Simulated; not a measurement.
Sr₂Sb:
Space group I4/mmm (No. 139); a = b = 5.055 Å, c = 17.839 Å, α = β = γ = 90.00°

```csv
atom,site,symmetry,x,y,z
Sr,4c,mmm.,0.0000,0.5000,0.0000
Sr,4e,4mm,0.0000,0.0000,0.3219
Sb,4e,4mm,0.0000,0.0000,0.1347
```
(The calculation used a cell of 6 atoms; values per cell refer to that cell.)

Relaxed at zero pressure with DFT-PBE with PAW potentials.

Problem. The volume is lowered by 3 % and shape and atoms relax at that volume. What pressure results, and how do the axes share the change?

Solution. 0.9 GPa; a -1.2 %, b -1.2 %, c -0.6 %; the energy rises by 3 meV/atom.

Problem. Give the new structure.

Solution. 
Space group I4/mmm (No. 139); a = b = 4.994 Å, c = 17.724 Å, α = β = γ = 90.00°

```csv
atom,site,symmetry,x,y,z
Sr,4c,mmm.,0.0000,0.5000,0.0000
Sr,4e,4mm,0.0000,0.0000,0.3220
Sb,4e,4mm,0.0000,0.0000,0.1350
```

The phase is kept; no other phase was compared at this pressure.

The workflow started from an entry of the Crystallography Open Database (COD). Whether it is the stable phase at ambient conditions was not checked. Symmetry was held in the PBE relaxation; its stability against distortions is not shown here. Spin–orbit coupling is left out wherever it is not named.

Potentials: the later of the program's two PAW sets.
